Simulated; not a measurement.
# (Sn,Si) mixing in the structure of CoSn

Method: DFT PBEsol, scalar-relativistic, plane waves, PAW. (420 eV cutoff, 12×12×6 k-mesh, Gaussian smearing of 0.10 eV, no spin polarisation)

Reference structure (relaxed):

```yaml
crystal:
  lattice:
    - [2.60986, -4.52041, 0.00000]
    - [-5.21972, 0.00000, 0.00000]
    - [0.00000, 0.00000, -8.33694]
  atoms:
    - { symbol: Co, position: [0.50000, 0.00000, 0.50000] }
    - { symbol: Co, position: [0.50000, 0.00000, 0.00000] }
    - { symbol: Co, position: [0.50000, 0.50000, 0.50000] }
    - { symbol: Co, position: [0.50000, 0.50000, 0.00000] }
    - { symbol: Co, position: [0.00000, 0.50000, 0.00000] }
    - { symbol: Co, position: [0.00000, 0.50000, 0.50000] }
    - { symbol: Sn, position: [0.66667, 0.33333, 0.25000] }
    - { symbol: Sn, position: [0.66667, 0.33333, 0.75000] }
    - { symbol: Sn, position: [0.33333, 0.66667, 0.25000] }
    - { symbol: Sn, position: [0.33333, 0.66667, 0.75000] }
    - { symbol: Sn, position: [0.00000, 0.00000, 0.50000] }
    - { symbol: Sn, position: [0.00000, 0.00000, 0.00000] }
```

Si takes some of the 6 Sn sites (atoms counted from 1 in the order above); cell and atoms are relaxed within the symmetry of each ordered start. The mixing energy is per mixed site over the two end members in this structure and cell, which needn't be the stable phases, so a gain doesn't show that the mixture is stable. These are small ordered cells, not random alloys.

| x(Si) | sites with Si | ΔH_mix (meV/site) | V (Å³/atom) | excess V (%) | space group |
| --- | --- | --- | --- | --- | --- |
| 0.000 | none | 0.0 | 16.39 | 0.00 | P6/mmm (191) |
| 0.167 | 7 | 27.6 | 15.66 | -0.20 | P-6m2 (187) |
| 0.333 | 9 10 | 36.5 | 14.90 | -0.60 | P-6m2 (187) |
| 0.500 | 9 10 12 | 199.0 | 14.36 | 0.49 | P-6m2 (187) |
| 0.500 | 7 10 12 | 249.4 | 14.40 | 0.73 | P-3m1 (164) |
| 0.833 | 7 9 10 11 12 | 140.5 | 12.97 | 0.60 | P-6m2 (187) |
| 1.000 | all | 0.0 | 12.19 | 0.00 | P6/mmm (191) |

Cost: 7 runs of about 53 core-minutes in all, on Intel Xeon Platinum 8488C (Sapphire Rapids) (shared hosts).